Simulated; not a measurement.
**antiCdI2-structured Cm2C**

Level of theory: DFT, PBEsol, scalar-relativistic, collinear spin; plane waves to 420 eV with PAW datasets, Γ-centred 10×10×6 mesh, 0.05 eV Gaussian smearing. The datasets are the program's generated set soft_2.

Space group P-3m1 (No. 164). a = 3.508 Å, b = 3.508 Å, c = 6.183 Å, α = 90.00°, β = 90.00°, γ = 120.00°
```json
{"atom": "Cm", "site": "2d", "symmetry": "3m.", "x": "0.3333", "y": "0.6667", "z": "0.2230"}
{"atom": "C", "site": "1a", "symmetry": "-3m.", "x": "0.0000", "y": "0.0000", "z": "0.0000"}
```

The start was a prototype's sites filled with these elements, not a measured cell.

Magnetic state: ferromagnetic, site spin moments Cm 6.36; C -0.08 μB.

Task: Which orbitals carry the states at the Fermi level, and how many states are there?

Result: Within 0.1 eV of it: Cm 6d 65 %, Cm 5f 18 % (shares among the projected shells). The density of states at the Fermi level is about 2.9 states/eV per cell, averaged over 0.3 eV.

Density of states (tetrahedra, averaged over 0.5 eV; states/eV per cell of 3 atoms; energy in eV from the Fermi level; projections on Löwdin-orthogonalised atomic orbitals, summed over sites):

```
    E  total  Cm 5f up  Cm 5f down  Cm 6d up  Cm 6d down  C 2p
-5.10    0.1       0.0         0.0       0.0         0.0   0.0
-4.60    0.5       0.1         0.0       0.2         0.0   0.2
-4.10    1.3       0.3         0.0       0.4         0.0   0.4
-3.60    2.8       1.1         0.0       0.3         0.3   0.8
-3.10    5.0       3.3         0.0       0.3         0.3   0.7
-2.60   21.3      19.6         0.1       0.5         0.3   0.5
-2.10    3.8       1.8         0.2       0.3         0.4   0.9
-1.60    4.0       0.8         0.2       0.8         0.6   1.5
-1.10    1.7       0.4         0.0       0.7         0.0   0.4
-0.60    1.9       0.2         0.1       0.7         0.3   0.3
-0.10    2.6       0.1         0.4       0.9         0.7   0.2
 0.40    4.7       0.1         2.3       0.8         0.9   0.2
 0.90   10.4       0.1         7.9       1.1         0.7   0.2
 1.40   13.8       0.0        12.7       0.3         0.6   0.1
 1.90    3.9       0.0         2.4       0.3         0.8   0.2
 2.40    2.5       0.0         0.7       0.6         0.9   0.1
 2.90    1.5       0.0         0.2       0.5         0.5   0.1
 3.40    1.5       0.0         0.1       0.9         0.3   0.2
 3.90    1.9       0.0         0.1       0.9         0.5   0.2
```

Without a U the 5f levels of Cm lie too near the Fermi level, so their share of the states there, and what hangs on it, is overstated. Spin–orbit coupling, which matters for such heavy elements, is left out. The run wasn't fully tested for a lower electronic state. The program found that the saved state from which it went on wasn't the lowest. Site moments are of spin, integrated over atomic spheres. Only parallel moments were tried, so the real magnetic order may be another.

Run time: a run of the calculation behind this (3 atoms in its input, 2 SCF iterations) needed 15 s of wall time on 4 threads of Intel Xeon Platinum 8488C (Sapphire Rapids), with a peak memory of 0.93 GiB. The command was `dft run input.yaml --threads 4 --pin off --max-ram 4096MiB --backend cpu --events-out ev --progress --plain --runs-dir out`. The host was shared, so the time is rough. The program was a development build.
